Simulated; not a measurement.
**CoRu₃ and its competing phases**

These are results of DFT PBE, scalar-relativistic, plane waves, PAW, not measurements. Settings: cutoff 420 eV, Γ-centred meshes spaced at most about 0.3 Å⁻¹, and about 0.25 Å⁻¹ or finer for metals (2π included), Gaussian smearing. Spin is collinear.

The zero of energy is the elements' standard structures at the same level; no fitted shifts are applied.

All energies are static (0 K, no zero-point motion). Another magnetic order may lie lower.

The competitors are the elements and 3 reference phases of this chemical system (from databases or known types: Co3Ru, Co4Ru, CoRu), relaxed at the same level; other known phases may be missing.

The candidate was reached from: Co and Ru ordered on hcp sites.

```
Co Ru
1.0
     2.69330    0.00000    0.00000
    -1.34665    2.33247    0.00000
     0.00000    0.00000    8.36807
Co Ru
1 3
Direct
  0.66667 0.33333 0.50000
  0.33333 0.66667 0.74496
  0.33333 0.66667 0.25504
  0.66667 0.33333 0.00000
```

Q: Into what would it decompose?

A: Its formation energy is 0.077 eV/atom. The lowest competing mixture at this composition is this:

```
phase  space group   source  share of atoms  ΔE_f (eV/atom)
   Co            -  element          0.2500         -0.0005
   Ru            -  element          0.7500           0.000
```

The lowest database cell of Co (-0.0005) lies slightly below the reference, hence the non-zero entry.

The mixture lies at 0.000 eV/atom, and the candidate lies 77 meV/atom above it. The candidate matches no cell in the subsets of the Crystallography Open Database and the Materials Project at hand. It is metastable at best. Checks: no imaginary mode on a 3×3×1 q mesh. It carries parallel moments up to 1.4 μB.
